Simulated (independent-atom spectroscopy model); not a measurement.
# RbV₅Se₈: ion backscattering

Material: RbV₅Se₈, density 5.29 g/cm³ (from a DFT-relaxed cell). Calculated for a thin film: kinematic factor at the mean atomic weight, Rutherford cross section in the laboratory frame with L'Ecuyer screening, area = atoms × cross section. Energy loss, isotope splitting and nuclear resonances are left out, resolution is ideal, and atoms about as light as the ion give no peak.

Conditions: 2 MeV ⁴He ions, scattering angle 170°.

| energy (keV) | assignment | relative intensity | kinematic factor | cross section (b/sr) |
| --- | --- | --- | --- | --- |
| 1463 | V | 28.5 | 0.7316 | 0.685 |
| 1635 | Se | 100.0 | 0.8176 | 1.50 |
| 1660 | Rb | 14.8 | 0.8302 | 1.78 |

Q: How do the shares of the listed intensity compare with the atomic fractions?

A: Se: 69.8 % of the intensity, 57.1 % of the atoms; V: 19.9 % of the intensity, 35.7 % of the atoms; Rb: 10.3 % of the intensity, 7.1 % of the atoms. The Rutherford cross section grows roughly as Z².
